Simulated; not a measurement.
With the unnamed program at the LDA level (PAW), CuI in the wurtzite structure (P6_3mc) relaxes to a = 4.131 Å, c = 6.811 Å. Cu has 4 nearest neighbours from 2.54 Å (tetrahedral); I has 4 nearest neighbours from 2.54 Å (tetrahedral). Against the elements it lies at -10 kJ/mol-atom, with no fitted shifts.

The Kohn–Sham gap is 1.27 eV (direct). The valence maximum lies at Γ and the conduction minimum at Γ. Electrons at the band edge weigh 0.13, 0.15, 0.15 mₑ (principal values).

Perturbation theory gives ε∞ = 6.62 (xx = yy), 6.78 (zz). Letting the ions move raises it to ε0 = 7.33 (xx = yy), 7.59 (zz). Born charges are Cu +0.90, I -0.90 e. The phonon dispersion is stable (no imaginary branch). Without the LO–TO term the highest mode at Γ lies at 164 cm^-1.

The workflow started from a Materials Project entry (that database holds measured and hypothetical structures alike); the Crystallography Open Database files this formula in space group No. 186, but the cells were not matched. It is not the phase usual at ambient conditions (space group No. 216). The LDA relaxation kept the symmetry of its start. No spin polarisation was allowed. The references are the lowest solids computed at this level, not always the standard phases. Scalar-relativistic: spin–orbit coupling is off unless named, which matters more the heavier the elements.

Potentials: the later of the program's two PAW sets.
